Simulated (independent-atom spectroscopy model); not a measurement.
# EuCuSF: calculated X-ray and electron spectroscopy data

Density 6.57 g/cm³ (from a cell in the Crystallography Open Database); formula mass 267 g/mol; mass fractions Eu 57.0 %, Cu 23.8 %, S 12.0 %, F 7.1 %.

**Electron-excited X-ray lines.** Simulated for a thin foil from relativistic binary-encounter-Bethe cross sections with tabulated yields, Coster-Kronig feeding and branching; no absorption or detector response. Only a fixed set of main lines is modelled (Kα, Kβ; from Sc Lℓ, Lη, Lα, Lβ1-4,6,15, Lγ1-3; from Gd Mα and Mβ, which are rough), and Siegbahn partners within 80 eV are merged at their weighted mean. Lines under 0.5 % are left out.

Conditions: 100 keV beam, spectrum up to 20 keV.

| energy (keV) | assignment | relative intensity |
| --- | --- | --- |
| 0.677 | F Kα1,2 | 58.9 |
| 0.811 | Cu Lℓ | 6.2 |
| 0.831 | Cu Lη | 1.5 |
| 0.929 | Cu Lα1,2 | 100.0 |
| 0.949 | Cu Lβ1 | 25.7 |
| 1.022 | Cu Lβ3,4 | 5.0 |
| 2.307 | S Kα1,2 | 90.4 |
| 2.464 | S Kβ1,3 | 5.6 |
| 5.177 | Eu Lℓ | 3.5 |
| 5.817 | Eu Lη | 1.0 |
| 5.843 | Eu Lα1,2 | 85.3 |
| 6.438 | Eu Lβ4 | 5.6 |
| 6.457 | Eu Lβ1 | 37.5 |
| 6.571 | Eu Lβ3 | 8.1 |
| 6.617 | Eu Lβ6 | 0.81 |
| 6.844 | Eu Lβ2,15 | 14.3 |
| 7.484 | Eu Lγ1 | 6.5 |
| 7.784 | Eu Lγ2,3 | 3.3 |
| 8.041 | Cu Kα1,2 | 82.9 |
| 8.905 | Cu Kβ1,3 | 11.1 |

**Photon attenuation.** Calculated by the mixture rule from the Elam, Ravel and Sieber tables (narrow beam).

```
hν (keV)  μ/ρ (cm²/g)  half-value layer (mm)  photo (%)  coherent (%)  incoherent (%)
    2.04         2376               0.000444       99.7           0.3             0.0
    3.05         1033                0.00102       99.4           0.6             0.0
      10        208.0                0.00507       98.8           1.2             0.0
      15        71.51                 0.0148       97.7           2.2             0.1
   17.48        47.47                 0.0222       97.0           2.8             0.2
      20        33.13                 0.0318       96.3           3.4             0.3
    40.4        4.993                  0.211       89.3           8.3             2.4
      50        11.26                 0.0937       96.3           2.6             1.1
   59.54        7.169                  0.147       95.2           3.1             1.7
   122.1        1.137                  0.928       84.1           5.8            10.1
```

**X-ray optical constants.** With n = 1 − δ + iβ, δ and β are computed by summing Henke factors over the formula unit; they are rough near edges. The attenuation length counts photoabsorption alone, and no critical angle is given where β exceeds 0.3 δ.

```tsv
hν (eV)	δ	β	attenuation length (μm)	critical angle (°)
91.84	3.387e-02	2.618e-02	0.0410	–
98	3.000e-02	2.301e-02	0.0437	–
149	1.974e-02	1.964e-02	0.0337	–
392.4	4.476e-03	1.880e-03	0.134	–
2690	1.568e-04	3.387e-05	1.08	1.01
9251.7	1.336e-05	1.784e-06	5.98	0.296
17479.3	3.934e-06	1.735e-07	32.5	0.161
```

The total electron density is 1.74 per Å³.
